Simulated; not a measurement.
CHF3 on a (110) slab of Ta (Im-3m (No. 229)), 3 planes, outer planes Ta (top) and Ta (bottom), 1 a cell of 30.5 Å², relaxed and still whole (its atoms last):

```yaml
crystal:
  lattice:
    - [5.68969, 0.00000, 0.00000]
    - [-1.89656, 5.36430, 0.00000]
    - [0.00000, 0.00000, 24.51082]
  atoms:
    - { symbol: Ta, position: [0.25000, 0.25000, 0.32639] }
    - { symbol: Ta, position: [0.25000, 0.75000, 0.32639] }
    - { symbol: Ta, position: [0.75000, 0.25000, 0.32639] }
    - { symbol: Ta, position: [0.75000, 0.75000, 0.32639] }
    - { symbol: Ta, position: [0.49959, 0.49988, 0.41907] }
    - { symbol: Ta, position: [0.50029, 0.00006, 0.41904] }
    - { symbol: Ta, position: [0.99961, 0.49997, 0.41905] }
    - { symbol: Ta, position: [0.00032, 0.00013, 0.41906] }
    - { symbol: Ta, position: [0.75014, 0.74982, 0.51165] }
    - { symbol: Ta, position: [0.74998, 0.25014, 0.51171] }
    - { symbol: Ta, position: [0.24978, 0.74993, 0.51161] }
    - { symbol: Ta, position: [0.25005, 0.24983, 0.51178] }
    - { symbol: F, position: [0.00381, 0.49001, 0.65532] }
    - { symbol: C, position: [0.00241, 0.51358, 0.71010] }
    - { symbol: F, position: [0.20985, 0.47940, 0.73028] }
    - { symbol: F, position: [0.80173, 0.33179, 0.73009] }
    - { symbol: H, position: [0.99634, 0.69829, 0.72150] }
```

Computed with DFT PBE+D3(BJ), scalar-relativistic, plane waves, PAW. Cutoff 420 eV; k points 4×4×1 on the computed 17-atom cell (Γ-centred); Gaussian smearing, width 0.10 eV; no spin polarisation. The cell repeats along c with a dipole correction in the vacuum.

It binds with 0.13 eV a molecule against the clean slab and the free molecule (no zero-point or thermal terms); its shortest contact is F–Ta 3.88 Å. Take first-order desorption with no barrier to adsorption, no reaction on the face and an assumed prefactor of 10^13 s⁻¹.

Question: How long does a molecule stay at 573 K?

Answer: τ = ν⁻¹·exp(E/k_BT) with k_BT = 0.0494 eV: E/k_BT = 2.6, so τ ≈ 1×10^-12 s. At about one hit a site a second (10⁻⁶ mbar) the coverage is near τ × 1 s⁻¹, so a layer needs more than atmospheric pressure.

Question: Where does its peak lie in a desorption experiment heated at 1 K/s?

Answer: The peak obeys E/(k_B·T_p²) = (ν/β)·exp(−E/k_BT_p). Solving gives T_p ≈ 50 K (E/k_BT_p = 30.4). An error of 0.1 eV in E moves it by about 38 K, and larger molecules have larger prefactors, which lowers it.

Question: Is this physisorption or chemisorption?

Answer: The tightest contact, F–Ta 3.88 Å, is 1.71 times the sum of covalent radii, and deformation and lateral interaction add up to -0.03 eV; under 0.01 e cross the plane between them. This is physisorption.

Wall time of the runs, where recorded: PBE+D3(BJ) cell relaxation, 3.4 s; PBE+D3(BJ) single point (3 runs, 5 to 17 atoms), 6.2 to 36 s each; PBE+D3(BJ) relaxation (4 runs, 5 to 17 atoms), 15 s to 6.9 min each. They ran on 4 threads of various Arm Neoverse and Intel Xeon processors. Launch command of the longest: `dft run input.yaml --threads 4 --pin off --max-ram 10240MiB --backend cpu --events-out ev --progress --plain --runs-dir out`. Each time covers all that its run computed. The hosts were shared, and the program was a development build.
